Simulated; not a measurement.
Starting cell, SrHfO3 (cubic perovskite):

```xyz
10
Lattice="8.1365 0.0000 0.0000 4.0682 4.0682 0.0000 4.0682 0.0000 4.0682" Properties=species:S:1:pos:R:3 pbc="T T T"
Sr    10.1706     2.0341     2.0341
Sr     6.1024     2.0341     2.0341
Hf     0.0000     0.0000     0.0000
Hf     4.0682     0.0000     0.0000
O      8.1365     2.0341     0.0000
O      4.0682     2.0341     0.0000
O      2.0341     0.0000     0.0000
O      6.1024     0.0000     0.0000
O      8.1365     0.0000     2.0341
O      4.0682     0.0000     2.0341
```

The atoms are displaced by Q × the pattern below (from a DFPT mode at R = (0.5, 0.5, 0.5), largest move 1; Q in Å), at fixed cell. It is one choice among 3 degenerate patterns. (q is in reciprocal vectors of the primitive cell; the cell shown is doubled to hold the pattern.)

| atom | x | y | z |
|---|---|---|---|
| O5 | 0.000 | 0.000 | -1.000 |
| O6 | 0.000 | 0.000 | 1.000 |
| O9 | 0.000 | 1.000 | 0.000 |
| O10 | 0.000 | -1.000 | 0.000 |

Atoms not listed stay in place.

Computed with LDA (plane waves to 420 eV, PAW, scalar-relativistic). k mesh 8×8×8 (Γ-centred), Fermi-Dirac smearing 0.05 eV. Energies are smeared free energies. Spin-orbit coupling is left out, though Hf is heavy. SrHfO3 is run without spin polarisation. SrHfO3 was relaxed with its symmetry unable to fall. ΔE is measured from the undisplaced structure.

| Q (Å) | ΔE (meV/cell) |
|---|---|
| -0.660 | 129 |
| -0.550 | -265 |
| -0.440 | -372 |
| -0.330 | -307 |
| -0.220 | withheld |
| -0.110 | -48 |
| 0.000 | 0 |
| 0.110 | -48 |
| 0.220 | withheld |
| 0.330 | -307 |
| 0.440 | -372 |
| 0.550 | -265 |
| 0.660 | 129 |

Question: Fit an even polynomial form (powers 2, 4, 6) to the given rows and predict ΔE at Q = -0.220.

Answer: Least squares on the 11 given rows: ΔE = (-4025)·Q² + (11550)·Q⁴ + (-3751)·Q⁶, in meV/cell with Q in Å; root-mean-square residual 0.9 meV/cell. At -0.220 the fit gives -168 meV/cell; the calculation gives -170 meV/cell, so the interpolation is off by 2 (+1.2 %). The quadratic term alone would give -195 meV/cell: it is negative, as the undisplaced cell is unstable along this move.

(For displaced atoms, the force is minus the slope of the energy, and its curvature is a force constant, which sets phonon frequencies.)
